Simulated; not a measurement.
ScF3:
```xyz
4
Lattice="4.0214 0.0000 0.0000 0.0000 4.0214 0.0000 0.0000 0.0000 4.0214" Properties=species:S:1:pos:R:3 pbc="T T T"
Sc     0.0000     0.0000     0.0000
F      0.0000     0.0000     2.0107
F      2.0107     0.0000     0.0000
F      0.0000     2.0107     0.0000
```

Relaxed with PBEsol. Special points in fractions of this cell's reciprocal vectors: Γ (0.000, 0.000, 0.000); X (0.000, 0.500, 0.000); M (0.500, 0.500, 0.000); R (0.500, 0.500, 0.500).

Question: List the band energies nearest the valence-band maximum at these points for the unnamed program at the PBEsol level (PAW).

Answer: In eV from the valence-band maximum; about four levels below and three above (degenerate sets whole), none deeper than 8.9 eV; points with the same levels are listed once.

```
k                                below           above
-  -----------------------------------  --------------
Γ  -0.58 -0.58 -0.58 -0.53 -0.53 -0.53  6.26 6.26 6.26
X        -1.14 -1.14 -0.69 -0.54 -0.54  6.30 7.15 7.15
M         -1.12 -1.12 -0.93 -0.93 0.00  7.18 7.18 7.81
R     -2.23 -2.23 -2.23 0.00 0.00 0.00  7.85 7.85 7.85
```

Space group Pm-3m (ReO3 type). The first step of the workflow began from a Materials Project structure, measured or hypothetical; the Crystallography Open Database files this formula in space group No. 221, but the cells were not matched. Whether it is the stable phase at ambient conditions was not checked. The PBEsol relaxation kept the symmetry of its start; whether a distortion lowers the energy is not shown. No spin polarisation was allowed.

Potentials: the earlier of the program's two PAW sets. The files were generated under PBE; for other functionals the program regenerates the frozen cores, and for LDA and PBEsol the local potential too.
